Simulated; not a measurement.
# Will it converge? Tm₃Bi₂Te₃

Tm₃Bi₂Te₃ is taken as an unrelaxed stack of two materials, 8 atoms in the cell.

```
Bi Te Tm
1.0
     4.68530   -0.03267   -0.01742
    -2.21321   -3.82361   -0.00436
    -0.05423    0.04634   13.85712
Bi Te Tm
2 3 3
Direct
  0.51001 0.76869 0.21943
  0.21870 0.13039 0.08701
  0.53616 0.64968 0.37306
  0.82166 0.24820 0.58947
  0.20099 0.05130 0.82764
  0.18185 0.01000 0.46044
  0.55897 0.70389 0.70989
  0.83739 0.32184 0.93690
```

Numbers behind element symbols give the atom's place in this list.

The calculation used DFT, PBE, PAW, plane waves, scalar-relativistic.

```yaml
Plane-wave_cutoff: 420 eV
k-point_mesh: 5×5×2 (Γ-centred)
Occupations: Fermi–Dirac smearing, 0.05 eV
Spin: collinear, starting moments Tm6 2.00, Tm7 2.00, Tm8 2.00 μB
```

The total moment includes the space between the atomic spheres.

The starting density is a sum of atomic densities. β is the mixing step of the charge; the magnetisation has a step of its own, which the program sets unless it is named.

Spin–orbit coupling is left out, so orbital moments of the f shell are missing. A semilocal functional without U tends to delocalise d and f electrons. Only one magnetic start was run, with no search, so the state need not be the lowest.

Default run: cut off at the time limit after 71 iterations. The search for lower states is off, and runs that name a mixer don't switch to direct minimisation.

(1) Outcome with cutoff 180 eV (limit 60 iterations)?

(2) Change to Methfessel–Paxton smearing, width 2.0 eV (limit 60 iterations). Does it converge, and to what?

(3) Change to 1 band beyond the filled ones (limit 60 iterations). Does it converge, and to what?

Results:

(1) Not converged after 60 iterations. 

(2) Not converged after 58 iterations. 

(3) Input refused. inconsistent input (scf.n_extra_bands): n_bands = 75 cannot host the net starting moment |Σ_I m_I| = 6.0000 μB: with N_el = 147 the majority spin channel must hold (N_el + |M|)/2 = 76.5000 electrons at no more than one per band — at least 77 bands (75 bands cap the reachable moment at 2·n_bands − N_el = 3.0000 μB) [...]
